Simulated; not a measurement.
GaAs (rock salt, Fm-3m) at seven volumes, r²SCAN (plane waves, PAW), scaled uniformly. One row is withheld.

```tsv
V (Å³/atom)	P (GPa)
17.216	9.71
17.784	?
18.351	2.70
18.919	-0.01
19.487	-2.28
20.054	-4.18
20.622	-5.74
```

Question: Fit the shown pressures and predict the withheld one.

Answer: P = (3/2)B₀(x^(7/2) − x^(5/2))[1 + (3/4)(B′ − 4)(x − 1)] with x = (V₀/V)^(2/3). Least squares on the six rows gives V₀ = 18.917 Å³/atom, B₀ = 82.1 GPa, B′ = 4.83. At V = 17.784, x = 1.0420 and P = 5.89 GPa. The run itself gave 5.91 GPa.

A made-up cell: these elements were put on the sites of a structure type; neither database checked (COD, Materials Project) lists it. It is not the phase usual at ambient conditions (space group No. 216). The cell was relaxed with r²SCAN under the symmetry of its start; whether a distortion lowers the energy is not shown.

Potentials: the later of the program's two PAW sets.
